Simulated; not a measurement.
Au:
```
CELL_PARAMETERS angstrom
      4.47463     0.00000     0.00000
     -2.23732     3.87515     0.00000
      0.00000     0.00000    26.00000
ATOMIC_POSITIONS crystal
  Au 0.33333 0.66667 0.50000
  Au 0.66667 0.33333 0.50000
```
Free-standing layer in the xy plane with vacuum along z and no interaction between images.

Relaxed with PBE. Special points in fractions of this cell's reciprocal vectors: Γ (0.000, 0.000, 0.000); M (0.500, 0.000, 0.000); K (0.333, 0.333, 0.000).

List the band energies nearest the Fermi level at these points for PBE with spin–orbit coupling (plane waves, PAW).

In eV from the Fermi level; about four levels below and three above (degenerate sets whole), none deeper than 8.9 eV; points with the same levels are listed once.

| k | below | above |
|---|---|---|
| Γ | -1.16 -1.16 -1.02 -1.02 | 2.50 2.50 5.72 5.72 |
| M | -0.90 -0.90 -0.38 -0.38 | 0.39 0.39 4.54 4.54 |
| K | -0.11 -0.11 -0.04 -0.04 | 0.04 0.04 2.15 2.15 |

Space group P6/mmm (flat honeycomb-type). The layer was typed in or built on a layer type; whether it exists free-standing was not checked. It is flat by the symmetry kept. The PBE relaxation kept the symmetry of its start; whether a distortion lowers the energy is not shown.

Potentials: the later of the program's two PAW sets.
